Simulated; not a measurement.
# Structure search for PrAlF

All numbers below come from DFT PBE, scalar-relativistic, plane waves, PAW, and for the lanthanide a 4f-in-core norm-conserving potential. Settings: cutoff 660 eV, Γ-centred meshes spaced at most about 0.3 Å⁻¹, and about 0.25 Å⁻¹ or finer for metals (2π included), Gaussian smearing. No spin polarisation.

Energies over the elements count from the elements' standard structures at the same level (F₂ as a molecule), with no fitted energy shifts.

All energies are static (0 K, no zero-point motion). The comparison covers the computed candidates alone. The k mesh leaves some 4 meV/atom of noise in the energy of each metallic cell. In P4/mmm at 25.1 Å³/atom, P4/mmm at 32.3 Å³/atom, P-6m2 at 21.4 Å³/atom, P-6m2 at 21.2 Å³/atom, P-6m2 at 23.8 Å³/atom an odd number of valence electrons (the lanthanide is held trivalent, its 4f shell in the core) allows no gap without spin; another valence of the lanthanide, a larger cell or a magnetic state could open one.

Invented guesses were relaxed alike, and ends that match in structure were merged. ΔE counts from the first row. Coordination counts F atoms around Al and Pr (those within 1.25 times the shortest such distance or 1.15 times the sum of covalent radii, 1.27 where that leaves under three; the shortest distance is added where it exceeds 1.18 times the sum of covalent radii). The ends were matched against large subsets of the Crystallography Open Database and the Materials Project, so a missing match doesn't prove that a structure is unreported.

| # | reached from | type and space group | atoms | Å³/atom | coordination | ΔE (meV/atom) | gap on mesh (eV) | in databases |
| --- | --- | --- | --- | --- | --- | --- | --- | --- |
| 1 | CaGaN type (P4/nmm) | P4/nmm (No. 129) | 6 | 19.0 | Pr 5, Al 1 from 3.4 Å | 0 | 0.00 | no match |
| 2 | LiHPd type (P4/mmm) | P4/mmm (No. 123) | 3 | 25.1 | Pr 4, Al 8 from 4.0 Å | 467 | 0.00 | no match |
| 3 | random cell | P4/mmm (No. 123) | 3 | 32.3 | Pr 2, Al 8 from 4.0 Å | 519 | 0.00 | no match |
| 4 | BaCuP type (P6_3/mmc) | P6_3/mmc (No. 194) | 6 | 21.6 | Pr 6 from 3.3 Å, Al 3 from 2.3 Å | 713 | 0.00 | no match |
| 5 | PrSiAg type (P-6m2) | P-6m2 (No. 187) | 3 | 21.4 | Pr 6 from 3.3 Å, Al 3 from 2.3 Å | 717 | 0.00 | no match |
| 6 | TbAlGa type (P-6m2) | P-6m2 (No. 187) | 3 | 21.2 | Pr 6 from 3.2 Å, Al 3 from 2.6 Å | 752 | 0.00 | no match |
| 7 | SmAlGa type (P-6m2) | P-6m2 (No. 187) | 3 | 23.8 | Pr 6 from 3.4 Å, Al 6 from 3.4 Å | 1358 | 0.00 | no match |

The lowest: Space group P4/nmm (No. 129), tetragonal, a = 3.452 Å, c = 9.555 Å. Around Pr lie 1 F at 2.54 Å, 4 F at 2.72 Å, 4 Al at 3.31 Å, 4 Pr at 3.45 Å, 1 Al at 3.58 Å, 4 F at 4.28 Å and 4 Pr at 4.47 Å; Al has 4 Al at 2.79 Å, 4 Pr at 3.31 Å, 1 F at 3.44 Å, 4 Al at 3.45 Å and 1 Pr at 3.58 Å; F is surrounded by 1 Pr at 2.54 Å, 4 Pr at 2.72 Å, 4 F at 2.78 Å, 1 Al at 3.44 Å and 4 F at 3.45 Å. Its energy over the elements is −1.70 eV/atom. A negative formation energy is needed for stability but isn't enough: competing phases decide. An observed structure of this formula, if there is one, may be missing.

```cif
data_structure
_symmetry_space_group_name_H-M 'P4/nmm:1'
_symmetry_Int_Tables_number 129
_cell_length_a 3.4517
_cell_length_b 3.4517
_cell_length_c 9.5545
_cell_angle_alpha 90.000
_cell_angle_beta 90.000
_cell_angle_gamma 90.000
_cell_volume 113.83
loop_
_atom_site_label
_atom_site_type_symbol
_atom_site_symmetry_multiplicity
_atom_site_Wyckoff_symbol
_atom_site_fract_x
_atom_site_fract_y
_atom_site_fract_z
_atom_site_occupancy
Pr1 Pr 2 c 0.00000 0.50000 0.69569 1
Al1 Al 2 c 0.00000 0.50000 0.07021 1
F1 F 2 c 0.00000 0.50000 0.43025 1
```

The second: Space group P4/mmm (No. 123), tetragonal, a = 3.463 Å, c = 6.273 Å. Pr is surrounded by 4 F at 2.45 Å, 2 Al at 3.14 Å and 4 Pr at 3.46 Å; around Al lie 2 Pr at 3.14 Å, 4 Al at 3.46 Å and 8 F at 3.98 Å; F is surrounded by 4 Pr at 2.45 Å, 4 F at 3.46 Å and 8 Al at 3.98 Å. Counting F atoms around Al and Pr, the first has Pr 5, Al 1 from 3.4 Å and the second has Pr 4, Al 8 from 4.0 Å. Cells relaxed within their symmetry can be saddle points.

```cif
data_structure
_symmetry_space_group_name_H-M 'P4/mmm'
_symmetry_Int_Tables_number 123
_cell_length_a 3.4632
_cell_length_b 3.4632
_cell_length_c 6.2726
_cell_angle_alpha 90.000
_cell_angle_beta 90.000
_cell_angle_gamma 90.000
_cell_volume 75.23
loop_
_atom_site_label
_atom_site_type_symbol
_atom_site_symmetry_multiplicity
_atom_site_Wyckoff_symbol
_atom_site_fract_x
_atom_site_fract_y
_atom_site_fract_z
_atom_site_occupancy
Pr1 Pr 1 c 0.50000 0.50000 0.00000 1
Al1 Al 1 d 0.50000 0.50000 0.50000 1
F1 F 1 a 0.00000 0.00000 0.00000 1
```

Some candidate types were left out of the draw beforehand, so a known form may be missing.

The lanthanide is trivalent by construction, without f bands, f moments or other valences. The reference runs of the other elements, and any phases without the lanthanide, used 420 eV, which shifts energies against them by under 10 meV/atom. The lanthanide's reference is the lowest of its hcp, dhcp and fcc cells.
